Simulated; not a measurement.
Ce (fcc (Cu type)), relaxed with PBE (plane waves, PAW): a = 4.731 Å, b = 4.731 Å, c = 4.731 Å, α = 90.00°, β = 90.00°, γ = 90.00°.

Problem. The same phase is relaxed and computed with r²SCAN in the same code. What is the cell now?

Solution. a = 4.6622 Å, b = 4.6622 Å, c = 4.6622 Å, α = 90.00°, β = 90.00°, γ = 90.00°.

The 4f shell is in the valence, and the state reached may lie above the lowest one. Both results are for non-magnetic cerium, so they compare with the collapsed α phase and not with the larger γ phase, which is also fcc but has local 4f moments. All cells were relaxed under the symmetry of their starts (and spin orders); stability against distortions was not tested throughout. No Hubbard U is applied. Spin–orbit coupling is left out wherever it is not named.

Potentials: the earlier of the program's two PAW sets. The files were generated under PBE; for other functionals the program regenerates the frozen cores, and for LDA and PBEsol the local potential too.

The program is a plane-wave DFT code.
